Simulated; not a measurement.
## Property card for SiC

SiC:
```xyz
2
Lattice="0.0000 2.0277 2.0277 2.0277 0.0000 2.0277 2.0277 2.0277 0.0000" Properties=species:S:1:pos:R:3 pbc="T T T"
Si     2.0277     2.0277     2.0277
C      0.0000     0.0000     0.0000
```

Space group Fm-3m (No. 225), rock salt; conventional cell a = 4.0554 Å, b = 4.0554 Å, c = 4.0554 Å, α = 90.00°, β = 90.00°, γ = 90.00°.

Method: the unnamed program at the PBE level (PAW). Geometry: relaxed at this level of theory. Other levels are named where they apply.

### Cell and energy

```yaml
volume_per_atom: 8.34 Å³
density: 3.99 g/cm³
Formation energy from the elements (no fitted shifts): 0.53 eV/atom
```

### Electronic structure

```yaml
electronic_character: metallic (no gap)
Density of states at the Fermi level: 0.19 states/eV per atom (mean over ±0.08 eV)
```

### Mechanics

```yaml
Bulk modulus (Birch–Murnaghan fit): 244 GPa
Pressure derivative B′: 4.5
```

This is a known high-pressure phase of the composition, computed here at zero pressure and temperature. The PBE relaxation kept the symmetry of its start; its stability against distortions is not shown here. Its formation energy is positive at this level, so the cell may be metastable or incomplete. The references are the lowest solids computed at this level, not always the standard phases.

Potentials: the later of the program's two PAW sets.
